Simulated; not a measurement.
The computed numbers are results of PBEsol, scalar-relativistic (collinear spin) in a plane-wave PAW code at 420 eV, 12×12×12 k-mesh, Gaussian smearing of 0.05 eV. The datasets are the program's generated set soft_2.

The calculation on XRh2, where X is one element, gave:

```json
{
 "Space group": "I4/mmm (No. 139)",
 "Conventional cell": "a = 3.510 Å, b = 3.510 Å, c = 8.540 Å, α = 90.00°, β = 90.00°, γ = 90.00°",
 "Volume": "17.53 Å³/atom",
 "Band gap": "zero (metallic)",
 "Density of states at the Fermi level": "1.4 states/(eV·atom)",
 "Magnetic state": "non-magnetic (the starting moments died out)",
 "Site spin moments": "none",
 "f electrons (orthogonalised atomic orbitals)": "X 1.66",
 "Formation energy from the elements (0 K, uncorrected)": "-0.61 eV/atom"
}
```

Sites: X on 2a, Rh on 4e.

Q: Which element is X?
A. Pa
B. Ra
C. Fr
D. At

A: A. X is Pa, so the compound is PaRh2.

This is a trial structure made by placing the elements on a prototype's sites, so it needn't be the stable form.

Scalar-relativistic only: spin–orbit splittings of the heavy atoms' levels are missing. The run wasn't fully tested for a lower electronic state. The starting moments died out; a magnetic state reached from other starts isn't excluded.

The run behind this (3 atoms in its input, 2 SCF iterations) needed 33 s (wall time) on 4 threads (processor not recorded). The program was a development build.
